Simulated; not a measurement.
HfC (zinc blende, space group No. 216) at seven volumes, the unnamed program at the r²SCAN level (PAW), scaled uniformly. One row is withheld.

```csv
V (Å³/atom),P (GPa),gap on the k-mesh (eV)
14.447,18.28,0.50
14.923,11.34,0.52
15.399,5.29,0.55
15.876,0.01,0.59
16.352,-4.58,0.64
16.828,-8.58,0.68
17.305,?,?
```

### Question
Fit the shown pressures and predict the withheld one.

### Answer
Third-order Birch–Murnaghan: P = (3/2)B₀(x^(7/2) − x^(5/2))[1 + (3/4)(B′ − 4)(x − 1)] with x = (V₀/V)^(2/3). Least squares on the six rows gives V₀ = 15.877 Å³/atom, B₀ = 163.8 GPa, B′ = 3.57. At V = 17.305, x = 0.9442 and P = -12.09 GPa. The run itself gave -12.06 GPa.

### Question
Do the same for the gap.

### Answer
A parabola in y = ln(V/V₀) gives E_g = 0.59 + (1.4)y + (4)y² eV; at y = 0.0861 that is 0.74 eV. The run gave 0.72 eV.

Space group F-43m (zinc blende). The start of the workflow was typed in or built on a structure type; neither database checked (COD, Materials Project) lists it. It is not the phase usual at ambient conditions (space group No. 225). The cell was relaxed with r²SCAN under the symmetry of its start; whether a distortion lowers the energy is not shown. The run is not spin-polarised. Scalar-relativistic: spin–orbit coupling is off unless named, which matters more the heavier the elements.

Potentials: the later of the program's two PAW sets.
